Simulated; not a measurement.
YSi2Ru2:
```cif
data_Ru4Si4Y2
_chemical_formula_sum 'Y2 Si4 Ru4'
_space_group_name_H-M_alt 'I4/mmm'
_space_group_IT_number 139
_space_group_name_Hall '-I 4 2'
_cell_length_a 4.17858
_cell_length_b 4.17858
_cell_length_c 9.59230
_cell_angle_alpha 90.000
_cell_angle_beta 90.000
_cell_angle_gamma 90.000
loop_
_atom_site_label
_atom_site_type_symbol
_atom_site_symmetry_multiplicity
_atom_site_Wyckoff_symbol
_atom_site_fract_x
_atom_site_fract_y
_atom_site_fract_z
_atom_site_occupancy
Y1 Y 2 a 0.00000 0.00000 0.00000 1
Si1 Si 4 e 0.00000 0.00000 0.36820 1
Ru1 Ru 4 d 0.00000 0.50000 0.25000 1
```
(The calculation used a cell of 5 atoms; values per cell refer to that cell.)

Relaxed with PBE.

### Question
Tabulate the valence density and the electron localisation function along the shortest Si–Si contact (2.53 Å), PBE (plane waves, PAW).

### Answer


```
distance from Si (Å)  density (e/Å³)   ELF
--------------------  --------------  ----
0.25                            0.11  0.33
0.38                            0.19  0.28
0.51                            0.29  0.40
0.63                            0.38  0.59
0.76                            0.43  0.75
0.89                            0.44  0.82
1.01                            0.42  0.85
1.14                            0.41  0.85
1.26                            0.40  0.85
1.39                            0.41  0.85
1.52                            0.42  0.85
1.64                            0.44  0.82
1.77                            0.43  0.75
1.90                            0.38  0.59
2.02                            0.29  0.40
2.15                            0.19  0.28
2.28                            0.11  0.33
```

The density is the valence pseudo-density with augmentation charge, so density and ELF within about 1 Å of a nucleus are not all-electron values.

The workflow started from a Materials Project entry (that database holds measured and hypothetical structures alike); the Crystallography Open Database files this formula in space group No. 139, but the cells were not matched. Its standing as an ambient phase is unchecked. The PBE relaxation kept the symmetry of its start; of distortions, only those at the zone centre were tested. No spin polarisation was allowed.

Potentials: the later of the program's two PAW sets.
